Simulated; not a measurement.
A starting guess for BeSe:

```xyz
2
Lattice="0.0000 2.5605 2.5605 2.5605 0.0000 2.5605 2.5605 2.5605 0.0000" Properties=species:S:1:pos:R:3 pbc="T T T"
Se     3.8408     3.8408     3.8408
Be     0.0000     0.0000     0.0000
```

Q: What pressure does plane-wave PAW PBEsol find here?

A: 0.4 GPa.

Q: Cell and atoms are relaxed under the start's symmetry. What changes?

A: The volume grows by 0.5 % and the energy changes by 0 meV/atom; space group F-43m. Structure at the end of this first relaxation, on an 8×8×8 k-mesh:
```xyz
2
Lattice="0.0000 2.5645 2.5645 2.5645 0.0000 2.5645 2.5645 2.5645 0.0000" Properties=species:S:1:pos:R:3 pbc="T T T"
Se     3.8467     3.8467     3.8467
Be     0.0000     0.0000     0.0000
```

Symmetry was held in the PBEsol relaxation.

Potentials: the later of the program's two PAW sets.
